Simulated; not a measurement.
# What a change of settings does: ZrAg2

First run: DFT, r2SCAN, PAW with other files of the program's library (level accurate), scalar-relativistic.

Command: `dft run input.yaml --threads 1 --pin off --max-ram 3072MiB --backend cpu --events-out ev --progress --plain --runs-dir out` It took 80 s on 1 thread of Intel(R) Xeon(R) 6975P-C (Granite Rapids), with other jobs on the host, peak memory 1.5 GiB.

```yaml
crystal:
  lattice:
    - [-1.771670475, 1.771670475, 4.50491793]
    - [1.771670475, -1.771670475, 4.50491793]
    - [1.771670475, 1.771670475, -4.50491793]
  atoms:
    - { symbol: Zr, position: [0.0, 0.0, 0.0] }
    - { symbol: Ag, position: [0.610395072, 0.610395072, -0.18] }
    - { symbol: Ag, position: [0.389604928, 0.389604928, 0.18] }
kpoints:
  mp_grid: { grid: [12, 12, 12] }
scf:
  occupations: { method: fermi_dirac, width: 0.05 }
hamiltonian:
  xc: r2scan
  pseudopotentials: { kind: paw, level: accurate }
output:
  forces: true
  stress: true
  eigenvalues: true
```

The cell is Materials Project entry mp-1008601, used as a structure alone.

This run: one bond, the shortest of the undistorted cell, set to 1.836 Å, level accurate.

It converges in 11 SCF iterations at a pressure of 60.3 GPa, largest force 33.824 eV/Å, cutoff 680 eV.

A second input differs as follows:

```diff
   occupations: { method: fermi_dirac, width: 0.05 }
+  max_iter: 80
 hamiltonian:
   eigenvalues: true
+basis:
+  ecutwfc: "80 eV"
```

Task: What is wrong with it, and what does the program do?

Result: The change was made to test a cutoff far too low. The run converges in 8 SCF iterations at a pressure of 216.8 GPa, largest force 183.670 eV/Å, cutoff 80 eV, free energy +416.85 eV/atom against the first run's. Compare each number with the sound run's before taking it for a property of the system. The log ends:
```
--- Stress (GPa, compression-positive) ---
      263.349352     383.581837    -302.597440
      383.581837     263.349352    -302.597440
     -302.597435    -302.597435     123.710954
  P = ⅓ Tr σ = 216.8032 GPa (2168.032 kbar)
--- Band table (eV; the first three rows and the last of 476) ---
  k-point 0: bands = ["-157.6217", "-157.4964", "-82.8560", "-81.3562", "-79.2570", "-74.9973", "-73.3212", "-73.0202", "-38.9982", "-4.3666", "-4.2065", "-3.2056", "-2.9182", "0.2374", "2.2519", "8.9270", "10.2984", "13.6110", "14.4506", "15.5569", "16.8503", "18.1375", "20.4209", "26.1196", "26.3050", "26.6413", "29.0926", "30.1966", "31.9118", "32.4371"]
  k-point 1: bands = ["-156.6013", "-155.7525", "-78.4952", "-77.9108", "-73.4998", "-71.0413", "-69.7598", "-67.7096", "-38.4704", "-3.4497", "-1.6255", "-1.3419", "1.2238", "4.2132", "4.6037", "10.8099", "11.0107", "14.2194", "15.4443", "17.8016", "20.4240", "20.6759", "21.4462", "25.9411", "27.3024", "29.4350", "30.4729", "30.7978", "31.4870", "33.9887"]
  k-point 2: bands = ["-155.7506", "-155.0673", "-76.8512", "-73.5730", "-72.7653", "-68.5912", "-66.5728", "-65.9623", "-38.2016", "-2.5912", "-1.3616", "-0.9934", "4.5465", "4.5994", "5.0713", "13.0013", "13.4338", "14.9726", "16.6446", "18.7806", "20.9683", "21.5338", "22.1743", "26.0219", "28.2017", "30.1016", "30.2785", "30.5428", "31.6728", "34.3852"]
  k-point 475: bands = ["-156.6935", "-156.6218", "-79.6613", "-78.6208", "-76.9008", "-73.9383", "-73.4815", "-66.6446", "-38.7136", "-4.6708", "-3.1321", "-2.3735", "2.0749", "2.5909", "3.2129", "12.3266", "13.3132", "14.0121", "14.5781", "14.8858", "17.8192", "18.4183", "21.8188", "24.4125", "27.5395", "28.8460", "30.8199", "32.3561", "32.7271", "32.9958"]
```
